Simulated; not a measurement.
Li₂Ca, in the lowest among the structures calculated here: Fd-3m, origin choice 1 (No. 227), cF24, cubic Laves (MgCu2 type; the known compound is the hexagonal Laves phase, MgZn2 type); a = b = c = 8.673 Å, α = β = γ = 90.00°; Li 16c (0.125, 0.125, 0.125); Ca 8b (0.500, 0.500, 0.500). Calculation: PBEsol (plane waves to 420 eV, PAW, scalar-relativistic). Element references, the lowest calculated here: Ca (Fm-3m), Li (Fm-3m, not the ambient form).

Total energies (eV/atom, σ → 0; comparable only within this code, potentials and settings):

| phase | E (eV/atom) |
|---|---|
| Li2Ca (Fd-3m) | -733.260 |
| Ca (Fm-3m) | -1793.732 |
| Li (Fm-3m) | -203.001 |

**Question.** What is the formation energy of this Fd-3m form of Li2Ca from the elements?

**Answer.** E_f = -733.260 − [2 × (-203.001) + 1 × (-1793.732)] / 3 = -0.02 eV/atom.

Static energies, no anion corrections, no zero-point energy. Values are rounded to 0.01 eV/atom. The compounds carry no spin polarisation.
